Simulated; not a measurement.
Q: Name crystals whose computed values (PBEsol in a plane-wave PAW code) fall in these windows: highest Γ mode, no LO–TO term (cm⁻¹) 230 to 290; Θ_D (K) 530 to 670; B₀ by P(V) fit (GPa) 290 to 390.

A: 

| crystal | highest Γ mode, no LO–TO term (cm⁻¹) | Θ_D (K) | B₀ by P(V) fit (GPa) |
|---|---|---|---|
| Ru, hcp (Mg type) | 263 | 577 | 347 |
Others may fit too.

The cell was relaxed under the symmetry of its start. Rows with no word on spin ran without spin polarisation. Scalar-relativistic: spin–orbit coupling is off unless named, which matters more the heavier the elements.

Potentials: the earlier of the program's two PAW sets. The files were generated under PBE; for other functionals the program regenerates the frozen cores, and for LDA and PBEsol the local potential too.
